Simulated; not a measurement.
Problem. Monolayer W (P4/mbm in the vacuum cell, 4 atoms; W with 5 neighbours) is relaxed with PBE (plane waves, PAW). What in-plane lattice and thickness result?

Solution. a = 4.947 Å; 0.00 Å between the outermost nuclei.

Electronic character: metallic. Work function: 5.45 eV. Gap with spin–orbit coupling: none.

The layer was typed in or built on a layer type; whether it exists free-standing was not checked. It is flat by the symmetry kept. The PBE relaxation kept the symmetry of its start; whether a distortion lowers the energy is not shown. The run is not spin-polarised. Scalar-relativistic: spin–orbit coupling is off unless named, which matters more the heavier the elements.

Potentials: the later of the program's two PAW sets.
